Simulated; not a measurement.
The relaxed structure here is a generated cell of BP: the first start was made by placing the elements on the sites of a structure type, and the end was not matched to a known phase here, so it may be hypothetical. Known forms of BP include space group No. 216.

One stationary structure of BP. Calculation: PBE (plane waves to 420 eV, PAW, scalar-relativistic).

```xyz
2
Lattice="0.0000 2.1602 2.1602 2.1602 0.0000 2.1602 2.1602 2.1602 0.0000" Properties=species:S:1:pos:R:3 pbc="T T T"
B      0.0000     0.0000     0.0000
P      2.1602     2.1602     2.1602
```

### Question
Determine the symmetry and give the standard cell with its independent sites.

### Answer
Space group Fm-3m (No. 225); a = 4.320 Å, b = 4.320 Å, c = 4.320 Å, α = 90.00°, β = 90.00°, γ = 90.00°

| atom | site | symmetry | x | y | z |
|---|---|---|---|---|---|
| B | 4a | m-3m | 0.0000 | 0.0000 | 0.0000 |
| P | 4b | m-3m | 0.5000 | 0.5000 | 0.5000 |

This is the rock salt type.

### Question
Give the shortest distances between elements (the closest pairs, up to four, under 3.6 Å).

### Answer
B–P 2.16 Å; P–P 3.06 Å; B–B 3.06 Å.

```json
{
  "volume_per_atom": "10.08 Å³",
  "band_gap": "zero (metallic)",
  "Density of states at the Fermi level": "about 0.32 states/eV/atom (0.05 eV Fermi–Dirac broadening, 18×18×18 k-mesh)"
}
```

No spin polarisation in the result.

The run could not lose the symmetry of its start, so the end can be a saddle point.

All atoms sit on sites fixed by symmetry, so only the cell could relax.
